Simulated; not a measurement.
An input:

Input:
```yaml
crystal:
  lattice:
    - [-1.6412547449, 1.6412547449, 1.6412547449]
    - [1.6412547449, -1.6412547449, 1.6412547449]
    - [1.6412547449, 1.6412547449, -1.6412547449]
  atoms:
    - { symbol: Ta, position: [0.0, 0.0, 0.0] }
kpoints:
  mp_grid: { grid: [17, 17, 17] }
basis: { xc_grid: 2 }
hamiltonian:
  xc: pbesol
  pseudopotentials: { paw: { folder: ./paw }, kind: paw }
scf:
  occupations: { method: gaussian, width: 0.1 }
relax:
  f_tol: 0.01
  max_steps: 60
  cell: { stress_tol: 0.015 }
output: { eigenvalues: true }
```

Problem. How many symmetry operations and irreducible k-points will the run report?

Solution. 48 operations, 165 of 4913 k-points.

Problem. With a cutoff of 420 eV, how many plane waves at Γ?

Solution. 369.

It took about 9 core-seconds (a rough figure) on shared server cores.

Space group Im-3m (bcc (W type)). The cell was relaxed with PBEsol under the symmetry of its start. No spin polarisation was allowed. Scalar-relativistic: spin–orbit coupling is off unless named, which matters more the heavier the elements.

Potentials: the earlier of the program's two PAW sets. The files were generated under PBE; for other functionals the program regenerates the frozen cores, and for LDA and PBEsol the local potential too.

The program is a plane-wave DFT code.
